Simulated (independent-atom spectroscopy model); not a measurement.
# X-ray fluorescence of K₃LuV₂O₈

Material: K₃LuV₂O₈, density 3.854 g/cm³ (from a cell in the Crystallography Open Database). Calculated with the Sherman equation for a thick sample under monochromatic light: primary fluorescence only, ideal detector. Only a fixed set of main lines is modelled (Kα, Kβ; from Sc Lℓ, Lη, Lα, Lβ1-4,6,15, Lγ1-3; from Gd Mα and Mβ, which are rough), and Siegbahn partners within 80 eV are merged at their weighted mean. Lines under 1 keV or 0.3 % are left out.

Input settings:

```yaml
task: "xrf"
elements: ["K", "Lu", "V", "O"]
counts: [3, 1, 2, 8]
density: 3.854   # g/cm^3
photon_energy: 8.048   # keV
incidence_angle: 45   # deg
take_off_angle: 45   # deg
```

Conditions: 8.048 keV photons, incidence 45°, take-off 45° from the surface.

```tsv
energy (keV)	assignment	relative intensity	depth (μm)
1.582	Lu Mα1,2	1.4	1.2
1.633	Lu Mβ	0.30	0.88
3.313	K Kα1,2	27.6	2.6
3.590	K Kβ1,3	3.8	3.0
4.950	V Kα1,2	100.0	4.1
5.427	V Kβ1,3	15.5	4.8
```

The depth is the 1/e sampling depth of each line in this geometry.

No peak is listed for O: its lines are not excited, lie outside the range or fall under the cut.
